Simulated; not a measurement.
An input and the part of its output that reports the observables at the nuclei.

The cell is a Materials Project structure (computed, not necessarily an observed phase), taken as it stands.

```yaml
crystal:
  lattice:
    - [4.8078341416, 0.0, 0.0]
    - [-0.6858920927, 10.0300405157, 0.0]
    - [-0.6621121116, -1.1877631389, 11.3191766375]
  atoms:
    - { symbol: Mg, position: [0.16237496, 0.73242644, 0.30364537] }
    - { symbol: Se, position: [0.21761555, 0.10498082, 0.27054207] }
    - { symbol: Se, position: [0.75862046, 0.30596219, 0.92531059] }
    - { symbol: Se, position: [0.34190609, 0.77434728, 0.03395146] }
    - { symbol: Se, position: [0.70898115, 0.86381061, 0.73402126] }
    - { symbol: Au, position: [0.94253612, 0.45017256, 0.20193091] }
    - { symbol: Au, position: [0.97946506, 0.01027087, 0.99519578] }
    - { symbol: Au, position: [0.97526803, 0.58577199, 0.8117593] }
    - { symbol: Au, position: [0.00932589, 0.9641209, 0.50023437] }
    - { symbol: Cl, position: [0.61105397, 0.51637026, 0.67660059] }
    - { symbol: Cl, position: [0.2003668, 0.51717027, 0.37677717] }
    - { symbol: Cl, position: [0.73452512, 0.76381875, 0.44179355] }
    - { symbol: Cl, position: [0.2968508, 0.155595, 0.54853036] }
    - { symbol: O, position: [0.29134804, 0.0453284, 0.12474958] }
    - { symbol: O, position: [0.32601211, 0.64253033, 0.92222945] }
    - { symbol: O, position: [0.89520549, 0.14775881, 0.26122477] }
    - { symbol: O, position: [0.98233878, 0.81566071, 0.02732524] }
    - { symbol: O, position: [0.34943328, 0.69774565, 0.15937438] }
    - { symbol: O, position: [0.02522429, 0.20727905, 0.97336092] }
    - { symbol: O, position: [0.68637472, 0.39947992, 0.05138728] }
    - { symbol: O, position: [0.0048811, 0.7772243, 0.7605072] }
    - { symbol: O, position: [0.1626927, 0.93483663, 0.33711924] }
    - { symbol: O, position: [0.01918923, 0.40009399, 0.85747628] }
    - { symbol: O, position: [0.66483415, 0.96199778, 0.86599977] }
    - { symbol: O, position: [0.87579811, 0.99399648, 0.66633411] }
kpoints:
  mp_grid: { grid: [6, 3, 3] }
scf:
  occupations: { method: fermi_dirac, width: 0.05 }
hamiltonian:
  xc: pbe
  pseudopotentials: { kind: paw }
output:
  forces: true
  stress: true
  populations: true
  efg:
    quadrupole_moments_barn: { Mg: 0.1994, Au: 0.547, Cl: -0.08112, O: -0.02558 }
    contact_densities: true
  write_density: true
  write_potential: true
  elf: true
  volumetric_format: npy
```

```sh
dft run input.yaml --threads 2 --pin off --max-ram 5120MiB --backend cpu --events-out ev --progress --plain --runs-dir out
```

Of the output, the block on the nuclei alone is shown; the set-up, the SCF iterations, energies, forces and stress are cut. One atom of each set with nearly equal values is shown.

```
--- PAW observables at the nuclei: V_zz in 10²¹ V/m², potentials from the cell's mean, atoms counted from 1 ---
  atom   1  Mg V_zz =    +3.517792   η = 0.1556   by run symmetry: allowed   C_q = +16.9609 MHz
            electrostatic potential = -1098.282712 V   contact ρ = 7796.336211 e/Å³
  atom   2  Se V_zz =   -35.918283   η = 0.3114   by run symmetry: allowed
            electrostatic potential = -4702.855365 V   contact ρ = 262913.715803 e/Å³
  atom   3  Se V_zz =   -31.185233   η = 0.1398   by run symmetry: allowed
            electrostatic potential = -4703.012816 V   contact ρ = 262907.398673 e/Å³
  atom   4  Se V_zz =   -31.990638   η = 0.3602   by run symmetry: allowed
            electrostatic potential = -4702.940121 V   contact ρ = 262908.440870 e/Å³
  atom   5  Se V_zz =   -30.313919   η = 0.1630   by run symmetry: allowed
            electrostatic potential = -4702.358735 V   contact ρ = 262907.920972 e/Å³
  atom   6  Au V_zz =   -21.815447   η = 0.5421   by run symmetry: allowed   C_q = -288.5399 MHz
            electrostatic potential = -16444.604114 V   contact ρ = 13078540.115381 e/Å³
  atom   7  Au V_zz =    +7.348666   η = 0.7106   by run symmetry: allowed   C_q = +97.1964 MHz
            electrostatic potential = -16441.654711 V   contact ρ = 13078563.866940 e/Å³
  atom   8  Au V_zz =   -10.225395   η = 0.9359   by run symmetry: allowed   C_q = -135.2452 MHz
            electrostatic potential = -16441.966995 V   contact ρ = 13078551.907512 e/Å³
  atom   9  Au V_zz =    -8.397871   η = 0.3147   by run symmetry: allowed   C_q = -111.0736 MHz
            electrostatic potential = -16441.423495 V   contact ρ = 13078586.067307 e/Å³
  atom  10  Cl V_zz =   +31.601586   η = 0.0373   by run symmetry: allowed   C_q = -61.9857 MHz
            electrostatic potential = -1773.695646 V   contact ρ = 24097.354655 e/Å³
  atom  11  Cl V_zz =   +16.883463   η = 0.7505   by run symmetry: allowed   C_q = -33.1165 MHz
            electrostatic potential = -1773.369915 V   contact ρ = 24095.786429 e/Å³
  atom  12  Cl V_zz =   +22.049391   η = 0.3659   by run symmetry: allowed   C_q = -43.2493 MHz
            electrostatic potential = -1772.524555 V   contact ρ = 24096.982748 e/Å³
  atom  13  Cl V_zz =   +33.458265   η = 0.0673   by run symmetry: allowed   C_q = -65.6275 MHz
            electrostatic potential = -1773.379935 V   contact ρ = 24098.061204 e/Å³
  atom  14  O  V_zz =   +14.080088   η = 0.6857   by run symmetry: allowed   C_q = -8.7088 MHz
            electrostatic potential = -618.009142 V   contact ρ = 2160.987066 e/Å³
  atom  15  O  V_zz =   +14.985507   η = 0.9013   by run symmetry: allowed   C_q = -9.2689 MHz
            electrostatic potential = -618.553121 V   contact ρ = 2160.564019 e/Å³
  atom  16  O  V_zz =   +12.760870   η = 0.3104   by run symmetry: allowed   C_q = -7.8929 MHz
            electrostatic potential = -619.068619 V   contact ρ = 2161.769649 e/Å³
  atom  17  O  V_zz =   -15.879467   η = 0.5577   by run symmetry: allowed   C_q = +9.8218 MHz
            electrostatic potential = -618.170271 V   contact ρ = 2161.070147 e/Å³
  atom  18  O  V_zz =   +13.175392   η = 0.1930   by run symmetry: allowed   C_q = -8.1493 MHz
            electrostatic potential = -619.004530 V   contact ρ = 2158.999527 e/Å³
  atom  19  O  V_zz =   +14.684540   η = 0.9693   by run symmetry: allowed   C_q = -9.0827 MHz
            electrostatic potential = -618.363422 V   contact ρ = 2160.726812 e/Å³
  atom  20  O  V_zz =   +13.890067   η = 0.3942   by run symmetry: allowed   C_q = -8.5913 MHz
            electrostatic potential = -618.675689 V   contact ρ = 2160.041335 e/Å³
  atom  21  O  V_zz =   +13.817384   η = 0.9053   by run symmetry: allowed   C_q = -8.5464 MHz
            electrostatic potential = -617.940934 V   contact ρ = 2160.718867 e/Å³
  atom  22  O  V_zz =   -15.208540   η = 0.7133   by run symmetry: allowed   C_q = +9.4068 MHz
            electrostatic potential = -617.983047 V   contact ρ = 2159.145716 e/Å³
  atom  23  O  V_zz =   -16.210309   η = 0.8702   by run symmetry: allowed   C_q = +10.0264 MHz
            electrostatic potential = -618.448313 V   contact ρ = 2161.056014 e/Å³
  atom  24  O  V_zz =   +14.594113   η = 0.7556   by run symmetry: allowed   C_q = -9.0268 MHz
            electrostatic potential = -617.788963 V   contact ρ = 2160.489266 e/Å³
  atom  25  O  V_zz =   +14.748924   η = 0.9826   by run symmetry: allowed   C_q = -9.1225 MHz
            electrostatic potential = -617.911504 V   contact ρ = 2161.111878 e/Å³
```

Hardware: 2 threads of Intel Xeon Processor @ 2.50GHz (Skylake/Cascade Lake) (x86_64; 62 cores open to the job, memory cap 5.0 GiB, no GPU), a shared host with a load of 0.9 a core. Wall time 10 min, CPU time 12 min, peak memory 2.1 GiB.

The largest force is 0.4 eV/Å, so the atoms aren't at the calculated equilibrium and relaxing them would move these values. Spin–orbit coupling is left out, which by the program's warning shifts gradients at and beside heavy atoms such as Au by some per cent, and by up to a factor of two.
